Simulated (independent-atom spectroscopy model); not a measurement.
# TaBe₁₂: ion backscattering

Material: TaBe₁₂, density 4.273 g/cm³ (from a DFT-relaxed cell). Calculated for a thin film: kinematic factor at the mean atomic weight, Rutherford cross section in the laboratory frame with L'Ecuyer screening, area = atoms × cross section. Energy loss, isotope splitting and nuclear resonances are left out, resolution is ideal, and atoms about as light as the ion give no peak.

Input settings:

```yaml
task: "rbs"
elements: ["Ta", "Be"]
counts: [1, 12]
density: 4.273   # g/cm^3
ion: "He"
ion_energy: 2.3   # MeV
scattering_angle: 170   # deg
```

Conditions: 2.3 MeV ⁴He ions, scattering angle 170°.

| energy (keV) | assignment | relative intensity | kinematic factor | cross section (b/sr) |
| --- | --- | --- | --- | --- |
| 345 | Be | 2.4 | 0.1502 | 0.0103 |
| 2107 | Ta | 100.0 | 0.9159 | 5.23 |
